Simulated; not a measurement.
A short materials screen. Bulk modulus and its pressure derivative give the pressure that a small compression needs; a soft, simple solid makes a sensitive pressure gauge, a stiff one a good anvil or seat.

The reference row is Si. Hydrostatic compression by 5 % of the volume (V₀/V = 1.0526), no change of phase.

Where the numbers come from: B₀, B₀′: r²SCAN, Birch–Murnaghan fit of energy against volume; volume per atom: r²SCAN, relaxed cell.

Runs started from generated or typed cells of the structure named: TiO2; Si; α-Ga2O3. Not checked to be the ambient phase: BaTiO3 (R3m, slightly distorted cubic perovskite). Over 15 meV/atom above the lowest phase of their formula at hand: α-Ga2O3 (18 meV/atom, r²SCAN). Known as low-temperature phases: BaTiO3 (R3m, slightly distorted cubic perovskite). Spin–orbit coupling is left out unless named.

Working rules: linear estimate = B₀ × compression; P = (B₀/B₀′)[(V₀/V)^B₀′ − 1]; modulus under load = B₀ + B₀′P; relative pressure = P/P_ref.

| crystal | B₀ (GPa) | B₀′ | V (Å³/atom) | linear estimate (GPa) | Murnaghan pressure (GPa) | modulus there (GPa) | pressure (relative) |
|---|---|---|---|---|---|---|---|
| TiO2 (Pbca) | 201 | 5.2 | 10.72 | 10 | 11.81 | 262 | 1.16 |
| BaTiO3 (R3m, slightly distorted cubic perovskite) | 116 | 7.3 | 13.03 | 5.8 | 7.212 | 169 | 1.30 |
| α-quartz SiO2 | 39.3 | 4.7 | 12.62 | 2.0 | 2.278 | 50.0 | 0.41 |
| Si (diamond type), reference | 96.8 | 4.2 | 20.17 | 4.8 | 5.537 | 120 | 1.00 |
| α-Ga2O3 | 233 | 4.4 | 9.64 | 12 | 13.40 | 292 | 2.4 |

**Question.** Check the column «pressure (relative)» against the rules: one row is wrong. Find and correct it.

**Answer.** The row of TiO2 shows 1.16. From its own inputs, relative pressure: 11.81/5.537 = 2.1. The other rows agree with the rules.

With the correction: By relative pressure (highest first): α-Ga2O3 (2.4 ± 0.12), TiO2 (2.1 ± 0.11), BaTiO3 (R3m, slightly distorted cubic perovskite) (1.30 ± 0.067), Si (1.00 ± 0.051), α-quartz SiO2 (0.41 ± 0.021). The ± follows from allowances picked for this note (B₀ 5 %, B₀′ 0.4), carried to first order and added in quadrature, each row's own inputs moving alone; ≈ joins neighbours closer than their two ± added in quadrature.

B₀′ is the least certain number of such a fit, often by half a unit. Where several phases of a formula are at hand, those over 0.1 eV/atom above the lowest were not drawn (by r²SCAN where it compared them, else by the largest value; a layered or molecular lowest phase counts only with a dispersion term); other phases could lie lower still. The rows are a sample and no shortlist: familiar crystals first, some related and some not, whatever their agreement with measurement; tables with many equal figures were not kept. Limits of the draw: no layered crystals, B₀′ of 2 to 8; no unfamiliar magnets, and cubic perovskites only if shown or known to be stable. As a rule kept out of such tables: 4f compounds, open-shell compounds run without a Hubbard term, cells found unstable in the tests at hand, cells close to a higher symmetry, and runs set to a pressure or over 12 % in volume from the crystal's fullest run.
